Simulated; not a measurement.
## rocksalt-structured PaB

Method: PBE+U (U_eff = 3 eV on Pa 5f), scalar-relativistic; collinear spin; PAW, 420 eV, Γ-centred 10×10×10 mesh, 0.05 eV Gaussian smearing. The datasets are the program's generated set soft_2.

```
Pa B
1.0
     0.00000    2.63608    2.63608
     2.63608    0.00000    2.63608
     2.63608    2.63608    0.00000
Pa B
1 1
Direct
  0.50000 0.50000 0.50000
  0.00000 0.00000 0.00000
```

The start was a prototype's sites filled with these elements, not a measured cell.

Magnetic state: non-magnetic, site spin moments none.

The cell has space group Fm-3m (read at 0.01 Å). In it the stress is -0.01, -0.01, -0.01, 0.00, 0.00, 0.00 GPa and the largest force component 0.000 eV/Å. Each change below starts from this cell, without further relaxation. Stress is in GPa, positive in compression, in the order xx, yy, zz, yz, xz, xy; energies are counted from the cell above and are free energies with the smearing's entropy, which match forces and stress in a metal.

Task: What happens when atom 2 (B) is moved by 0.02 Å along x?

Result: The energy changes by 0.9 meV per cell, and the force on it along the shift is -0.092 eV/Å (−F/u = 4.59 eV/Å²). Stress: 0.05, -0.01, -0.01, 0.00, 0.00, 0.00.
| atom | Fx (eV/Å) | Fy | Fz |
| --- | --- | --- | --- |
| Pa1 | 0.092 | 0.000 | 0.000 |
| B2 | -0.092 | 0.000 | 0.000 |

Task: What stress follows from an engineering strain of -1 % in yz, atoms carried along?

Result: 0.00, -0.01, -0.01, 0.60, 0.00, 0.00 GPa; the energy changes by 0.7 meV per cell.
The change of the stress over the strain gives a clamped-atom stiffness of about 60 GPa for this component.

Task: All atoms and the cell are disturbed at random:
```xyz
2
Lattice="0.0394 2.6002 2.5802 2.6748 0.0071 2.6125 2.7065 2.6642 -0.0246" Properties=species:S:1:pos:R:3 pbc="T T T"
Pa    2.6018    2.5796    2.6147
B     0.1085    0.0561   -0.0307
```
Give the energy change, the stress and the forces.

Result: 143.2 meV per cell; stress 4.21, 1.46, 0.90, 1.75, 0.60, -2.51 GPa.
| atom | Fx (eV/Å) | Fy | Fz |
| --- | --- | --- | --- |
| Pa1 | 0.897 | 0.534 | -0.293 |
| B2 | -0.897 | -0.534 | 0.293 |

These numbers lack spin–orbit coupling. The run wasn't fully tested for a lower electronic state. A U this large suits oxides and halides; in a less ionic compound it may overlocalise the f shell and swell the cell.

Time and hardware: 4 timed runs behind this (inputs of 2 atoms) took 13 s to 2 min of wall time each, on 2 threads (processor not recorded). The program was a development build.
